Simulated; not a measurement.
Q: Each is relaxed and computed with plane-wave PAW PBE+D3(BJ). Which is the only one with a gap?
A) BN, P6/mmm (B on 1b, N on 1a)
B) BaC8, P6/mmm (C on 6l, C on 2c, Ba on 1b)
C) MnC6, P6/mmm (C on 6j, Mn on 1b)
D) NaC8, P6/mmm (C on 6l, C on 2c, Na on 1b)

A: A, BN, P6/mmm (B on 1b, N on 1a). BN: gap 2.56 eV (indirect); BaC8: metal; NaC8: metal; MnC6: metal. Spin orders computed, not proven ground states: MnC6, P6/mmm (C on 6j, Mn on 1b) ferromagnetic. Built cells (graphite with guest atoms between its layers, stacked directly above each other): BaC8, P6/mmm (C on 6l, C on 2c, Ba on 1b); NaC8, P6/mmm (C on 6l, C on 2c, Na on 1b); MnC6, P6/mmm (C on 6j, Mn on 1b). Hypothetical cell (a structure type filled with these elements): BN, which relaxed to straight chains of alternating B and N, not to layers. Not the usual ambient phase: BN, P6/mmm (B on 1b, N on 1a). All cells were relaxed under the symmetry of their starts (and spin orders); stability against distortions was not tested throughout. Scalar-relativistic: spin–orbit coupling is off unless named, which matters more the heavier the elements.

Potentials: the later of the program's two PAW sets.
